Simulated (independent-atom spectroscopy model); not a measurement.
Simulated: angle-resolved photoelectron peak ratio of a uniform film on a substrate, with effective attenuation lengths from TPP-2M inelastic mean free paths (nominal band gaps) corrected for elastic scattering by the single-scattering albedo, Dirac-Hartree-Slater cross sections, magic-angle geometry in the dipole approximation. Angles are from the surface normal. Film SrTiO₃ (4.54 g/cm³) on SiO₂ (2.2 g/cm³), photon energy 1253.6 eV, peaks Ti 2p3/2 (film) and Si 2s (substrate).

Attenuation lengths: 1.44 nm for the film peak in the film, 1.89 nm for the substrate peak in the film and 2.93 nm in the substrate.

Q: The model is R = R∞·[1 − exp(−d/(L_f cos θ))]/exp(−d/(L_s cos θ)), with L_f and L_s the lengths of the film and substrate peaks in the film, and R∞ = 1.961 the ratio of the two bulk signals. How thick is the film?

```tsv
emission angle (°)	film/substrate ratio
0	0.784
10	0.797
20	0.840
30	0.920
40	1.06
45	1.16
50	1.30
55	1.48
```

A: d = 0.52 nm. At normal emission 1 − exp(−d/L_f) = 0.303 and exp(−d/L_s) = 0.759, which gives R ≈ 0.784.
